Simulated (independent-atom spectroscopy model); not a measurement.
Simulated ion backscattering from a thin film (Rutherford cross sections with L'Ecuyer screening, mean atomic weights, no energy loss or resonances); ideal resolution, and atoms about as light as the ion give no peak. Conditions: 2 MeV ⁴He ions, scattering angle 120°.

Question: Which composition gives this spectrum?

| energy (keV) | relative intensity |
| --- | --- |
| 1629 | 48.4 |
| 1655 | 77.9 |
| 1834 | 100.0 |

In this model the signal per atom, relative to the largest, is 0.242 for the peak at 1629, 0.260 for the peak at 1655, 1.00 for the peak at 1834.

A. La₂Cu₅Ni₅
B. LaCu₃Ni₂
C. LaCuNi₄
D. La₂Cu₃Ni

Answer: B. Assignments: 1629 Ni, 1655 Cu, 1834 La. Intensity over signal per atom gives Ni 48.4/0.242 ≈ 200, Cu 77.9/0.260 ≈ 300, La 100.0/1.00 ≈ 100, in the ratio 2 : 3 : 1.
